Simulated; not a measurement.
The relaxed structure here is a generated cell of P: the first start was made by placing the elements on the sites of a structure type, and the end was not matched to a known phase here, so it may be hypothetical. Known forms of P include space group No. 64.

A relaxed structure of P. Level of theory: PBEsol (plane waves to 420 eV, PAW, scalar-relativistic).

```cif
data_P4
_chemical_formula_sum 'P4'
_space_group_name_H-M_alt 'P 1'
_space_group_IT_number 1
_cell_length_a 3.94721
_cell_length_b 3.94721
_cell_length_c 4.80165
_cell_angle_alpha 90.000
_cell_angle_beta 90.000
_cell_angle_gamma 120.000
loop_
_space_group_symop_operation_xyz
  'x, y, z'
loop_
_atom_site_label
_atom_site_type_symbol
_atom_site_fract_x
_atom_site_fract_y
_atom_site_fract_z
_atom_site_occupancy
P1 P 0.00000 0.00000 0.25000 1
P2 P 0.00000 0.00000 0.75000 1
P3 P 0.33333 0.66667 0.25000 1
P4 P 0.66667 0.33333 0.75000 1
```

Question: Find the space group and the Wyckoff positions (tolerance 0.01 Å).

Answer: Space group P6₃/mmc (No. 194); a = 3.9472 Å, b = 3.9472 Å, c = 4.8017 Å, α = 90.00°, β = 90.00°, γ = 120.00°

```json
[
 {"atom": "P", "site": "2b", "symmetry": "-6m2", "x": "0.0000", "y": "0.0000", "z": "0.2500"},
 {"atom": "P", "site": "2c", "symmetry": "-6m2", "x": "0.3333", "y": "0.6667", "z": "0.2500"}
]
```

Question: Give the shortest distances between elements (the closest pairs, up to four, under 3.6 Å).

Answer: P–P 2.28 Å.

The volume per atom comes out as 16.20 Å³ and the band gap comes out as zero (metallic). The density of states at the Fermi level comes out as about 0.36 states/eV/atom (0.05 eV Fermi–Dirac broadening, 14×14×10 k-mesh).

No spin polarisation in the result.

The run could not lose the symmetry of its start, so the end can be a saddle point.

All atoms sit on sites fixed by symmetry, so only the cell could relax.
